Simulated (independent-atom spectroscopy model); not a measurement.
Model calculation of the angle-resolved photoelectron peak ratio of a uniform film on a substrate, with effective attenuation lengths from TPP-2M inelastic mean free paths (nominal band gaps) corrected for elastic scattering by the single-scattering albedo, Dirac-Hartree-Slater cross sections, magic-angle geometry in the dipole approximation. Angles are from the surface normal. Film Ag (9.24 g/cm³) on MgO (3.58 g/cm³), photon energy 5414.7 eV, peaks Ag 2p3/2 (film) and Mg 1s (substrate).

Attenuation lengths: 2.26 nm for the film peak in the film, 4.16 nm for the substrate peak in the film and 7.19 nm in the substrate.

Q: The model is R = R∞·[1 − exp(−d/(L_f cos θ))]/exp(−d/(L_s cos θ)), with L_f and L_s the lengths of the film and substrate peaks in the film, and R∞ = 2.816 the ratio of the two bulk signals. How thick is the film?

```tsv
emission angle (°)	film/substrate ratio
0	0.938
10	0.952
20	0.999
30	1.09
40	1.23
45	1.34
50	1.48
55	1.67
```

A: d = 0.74 nm. At normal emission 1 − exp(−d/L_f) = 0.279 and exp(−d/L_s) = 0.837, which gives R ≈ 0.938.
